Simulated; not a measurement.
In PBEsol in a plane-wave PAW code, SiO₂ in the tetragonal phase (P4_12_12; Si on 4a, O on 8b) relaxes to a = 5.028 Å, c = 7.010 Å. Si has 4 nearest neighbours from 1.62 Å (tetrahedral); O has 2 nearest neighbours from 1.62 Å (bent). Against the elements it lies at -2.81 eV/atom, with no fitted shifts.

The Kohn–Sham gap is 5.57 eV (direct). The valence maximum lies at Γ and the conduction minimum at Γ. HSE06 on the same cell gives 7.40 eV. Electrons at the band edge weigh 0.54 mₑ (isotropic). The hole mass is 1.6, 1.9, 1.9 mₑ (principal values).

An equation-of-state fit gives a bulk modulus of 132 kbar. The relaxed-ion elastic constants in GPa are C11 = 52.2, C12 = 3.1, C13 = -8.1, C33 = 43.8, C44 = 70.3, C66 = 26.0. The elastic constants imply a Debye temperature near 543 K. Perturbation theory gives ε∞ = 2.28 (xx = yy), 2.27 (zz). Born charges are Si +3.34, O -1.67 e.

The PBEsol relaxation kept the symmetry of its start. The references are the lowest solids computed at this level, not always the standard phases (solids in place of the gases).

Potentials: the earlier of the program's two PAW sets. The files were generated under PBE; for other functionals the program regenerates the frozen cores, and for LDA and PBEsol the local potential too.
